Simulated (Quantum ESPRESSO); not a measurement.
# Band energies of BN monolayer

```
CELL_PARAMETERS angstrom
      2.50786     0.00000     0.00000
     -1.25393     2.17187     0.00000
      0.00000     0.00000    13.00000
ATOMIC_POSITIONS crystal
  B  0.66667 0.33333 0.00000
  N  0.33333 0.66667 0.00000
```

norm-conserving PBE (Quantum ESPRESSO, 84 Ry, scalar-relativistic); path ΓMKΓ; energies in eV from the valence-band maximum.

```
k (1/Å)  point  band 1  band 2  band 3  band 4  band 5  band 6  band 7
-------  -----  ------  ------  ------  ------  ------  ------  ------
0.00         Γ  -17.63   -5.22   -1.36   -1.36    4.75    5.87    8.05
0.10            -17.60   -5.19   -1.47   -1.41    4.79    5.91    8.09
0.31            -17.41   -4.93   -2.25   -1.77    5.13    6.21    8.42
0.41            -17.24   -4.70   -2.86   -2.04    5.41    6.47    8.70
0.62            -16.77   -4.32   -4.07   -2.66    6.20    7.15    9.44
0.72            -16.48   -5.10   -3.67   -2.97    6.70    7.50    9.42
0.93            -15.81   -6.63   -3.52   -2.74    7.25    7.88    9.51
1.03            -15.46   -7.33   -3.74   -2.24    6.62    8.52   10.11
1.24            -14.83   -8.44   -4.05   -1.33    5.38    9.55   11.12
1.45         M  -14.55   -8.88   -4.15   -0.90    4.82    9.78   12.51
1.55            -14.54   -8.86   -4.25   -0.88    4.83    9.92   12.54
1.76            -14.41   -8.70   -4.97   -0.69    4.86   10.91   12.82
1.86            -14.31   -8.56   -5.49   -0.54    4.86   11.60   13.07
2.07            -14.09   -8.19   -6.56   -0.19    4.79   12.67   12.81
2.18            -14.01   -8.00   -6.99   -0.06    4.73   12.48   13.18
2.28         K  -13.97   -7.90   -7.17    0.00    4.70   12.42   13.34
2.38            -14.01   -7.95   -7.03   -0.06    4.75   12.46   13.10
2.48            -14.13   -7.98   -6.74   -0.26    4.91   12.42   12.51
2.67            -14.60   -7.67   -5.99   -1.00    5.62   10.69   11.80
2.87            -15.26   -6.90   -5.11   -1.97    6.67    9.07   10.40
2.97            -15.61   -6.39   -4.64   -2.47    7.21    8.34    9.79
3.17            -16.28   -5.21   -3.70   -3.40    7.07    7.67    9.33
3.26            -16.58   -4.57   -3.81   -3.24    6.54    7.40    9.59
3.46            -17.08   -4.49   -3.28   -2.40    5.68    6.70    8.97
3.56            -17.28   -4.75   -2.68   -2.04    5.35    6.41    8.65
3.76            -17.54   -5.10   -1.73   -1.54    4.91    6.01    8.20
3.95         Γ  -17.63   -5.22   -1.36   -1.36    4.75    5.87    8.05
```

The PBE gap is direct, 4.70 eV at K. The valence-band maximum lies 5.82 eV below the vacuum level.

Geometry relaxed with PBE+D3(BJ).
